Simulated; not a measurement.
# ScPd (CsCl-type structure)

**The experiment.** The Crystallography Open Database holds a cell as deposited of cubic ScPd (space group Pm-3m), temperature not stated (1962): a = 3.283 Å, 17.69 Å³/atom.

Method: r²SCAN, scalar-relativistic; no spin polarisation; PAW, 500 eV, 10×10×10 k-mesh, Gaussian smearing of 0.05 eV. The datasets are the program's generated set soft_2.

```
Sc Pd
1.0
     3.29609    0.00000    0.00000
     0.00000    3.29609    0.00000
     0.00000    0.00000    3.29609
Sc Pd
1 1
Direct
  0.00000 0.00000 0.00000
  0.50000 0.50000 0.50000
```

The start was a prototype's sites filled with these elements; the Crystallography Open Database holds the compound in this structure.

The cell above was scaled in volume, its shape and atoms being fixed by the lattice's symmetry. Energies are counted from the cell above.

Cell and atoms are those of this level's equilibrium.

```
V (Å³/atom)  ΔE (meV/atom)  P from the stress (GPa)
     17.188          11.53                     5.37
     17.547           2.77                     2.54
     17.905           0.00                     0.00
     18.263           2.58                    -2.28
     18.621          10.01                    -4.33
     19.158          29.15                    -7.02
```

Task: Do the energies and the pressures agree? Compare −ΔE/ΔV between neighbouring points (1 meV/Å³ = 0.1602 GPa) with the mean of their pressures.

Result: 
```tsv
interval (Å³/atom)	−ΔE/ΔV (GPa)	mean P (GPa)
17.19 to 17.55	3.9	4.0
17.55 to 17.90	1.2	1.3
17.90 to 18.26	-1.2	-1.1
18.26 to 18.62	-3.3	-3.3
18.62 to 19.16	-5.7	-5.7
```
They differ by 0.03 GPa at most.

Task: What do the two routes give for V0, B0 and B0′?

Result: A third-order Birch–Murnaghan fit of the energies: V0 = 17.90 Å³/atom, B0 = 120 GPa, B0′ = 4.3. A polynomial of P in ln V, with B = −dP/d ln V at P = 0: V0 = 17.90 Å³/atom, B0 = 120 GPa, B0′ = 4.4.

B0·V0 = 120.1 GPa × 17.90 Å³ = 13.42 eV/atom sets the scale: near the minimum ΔE ≈ ½ B0 V0 x², with x = V/V0 − 1, and a pressure of 1.2 GPa squeezes the volume by about 1 %. At the ends of the curve: x = −4.0 % predicts 10.7 meV/atom and the run gives 11.5; x = +7.0 % predicts 32.9 meV/atom and the run gives 29.1. The lopsidedness is anharmonic: atoms resist being pushed together more than being pulled apart.

**Against experiment.** r²SCAN gives 3.296 Å and 17.90 Å³/atom, +1.2 % in volume (+0.4 % in length) from the database's cell. The static lattice lacks zero-point motion and thermal expansion, roughly 0.6 to 1.4 % in volume at 300 K (room temperature assumed) by Grüneisen's rule, γ·3k_BT/(B0·V0) with γ of 1 to 2.5, so this level's own overestimate is larger than the figure, nearer 1.8 to 2.6 %. The run is a metal.

Run times: 6 of the runs behind this (r2SCAN single point; inputs of 2 atoms) took 2.1 to 13 s of wall time each (median 3 s), on 2 threads of Arm Neoverse V2. Launch command: `dft run input.yaml --threads 2 --pin off --max-ram 2662MiB --backend cpu --events-out ev --progress --plain --runs-dir out`. The hosts were shared, and the program was a development build.
